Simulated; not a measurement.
TiO2 (Pnma), relaxed with r²SCAN (plane waves, PAW): a = 5.8407 Å, b = 3.7196 Å, c = 9.0433 Å, α = β = γ = 90.00°.

| Property | Value |
|---|---|
| gap (eV) | 3.56 |
| ΔH_f (eV/atom) | -3.23 |
| electron conductivity mass (mₑ) | 2.3 |

Problem. The same phase is relaxed and computed with LDA in the same code. What are the cell and these values now?

Solution. a = 5.849 Å, b = 3.678 Å, c = 8.953 Å, α = β = γ = 90.00°.

- gap (eV) = 3.16
- ΔH_f (eV/atom) = -3.11
- electron conductivity mass (mₑ) = 2.0

Not the usual ambient phase: TiO2, Pnma (Ti on 4c, O on 4c, O on 4c). All cells were relaxed under the symmetry of their starts (and spin orders); stability against distortions was not tested throughout. Rows with no word on spin ran without spin polarisation.

Potentials: the later of the program's two PAW sets.

The program is a plane-wave DFT code.

Formation energies count from the lowest solids of the elements computed at the same level, not from gases.
